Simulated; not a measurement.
A starting guess for CdSe:

```
CELL_PARAMETERS angstrom
      4.18807     0.00000     0.00000
     -2.09403     3.62697     0.00000
      0.00000     0.00000     5.83714
ATOMIC_POSITIONS crystal
  Cd 0.00000 0.00000 0.00000
  Cd 0.00000 0.00000 0.50000
  Se 0.33333 0.66667 0.25000
  Se 0.66667 0.33333 0.75000
```

Problem. What pressure does PBE (plane waves, PAW) find here?

Solution. 6.4 GPa.

Problem. Cell and atoms are relaxed under the start's symmetry. What changes?

Solution. The volume grows by 8.1 % and the energy changes by -108 meV/atom; space group P6_3/mmc. Structure at the end of this first relaxation, on a coarse k-mesh:
```
CELL_PARAMETERS angstrom
      4.06492     0.00000     0.00000
     -2.03246     3.52032     0.00000
      0.00000     0.00000     6.69696
ATOMIC_POSITIONS crystal
  Cd 0.00000 0.00000 0.00000
  Cd 0.00000 0.00000 0.50000
  Se 0.33333 0.66667 0.25000
  Se 0.66667 0.33333 0.75000
```

The cell is a constructed one: a structure type filled with these elements; neither database checked (COD, Materials Project) lists it. It is not the phase usual at ambient conditions (space group No. 186, 216). Symmetry was held in the PBE relaxation; its stability against distortions is not shown here.

Potentials: the later of the program's two PAW sets.
